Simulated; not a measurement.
Li₃P in space group P6_3/mmc (No. 194; Li on 2b, Li on 4f, P on 2c) under volume change, r²SCAN (plane waves, PAW), shape and atoms relaxed at each volume.

```tsv
V (Å³/atom)	E − E(relaxed) (meV/atom)	P (GPa)
13.310	[?]	[?]
13.749	[?]	[?]
14.188	1.8	1.33
14.626	0.0	0.00
15.065	1.6	-1.15
15.504	6.1	-2.15
15.943	13.2	-3.02
```

**Question.** What belongs in the gaps?

**Answer.** 
- 13.749, E − E(relaxed) (meV/atom): 7.5
- 13.749, P (GPa): 2.86
- 13.310, E − E(relaxed) (meV/atom): 17.7
- 13.310, P (GPa): 4.63

**Question.** What does a third-order Birch–Murnaghan fit give for V₀, B₀ and B′?

**Answer.** V₀ = 14.63 Å³/atom, B₀ = 41.1 GPa, B′ = 3.7.

The first step of the workflow began from a Materials Project structure, measured or hypothetical; the Crystallography Open Database files this formula in space group No. 194, but the cells were not matched. Whether it is the stable phase at ambient conditions was not checked. Symmetry was held in the r²SCAN relaxation; whether a distortion lowers the energy is not shown.

Potentials: the later of the program's two PAW sets.
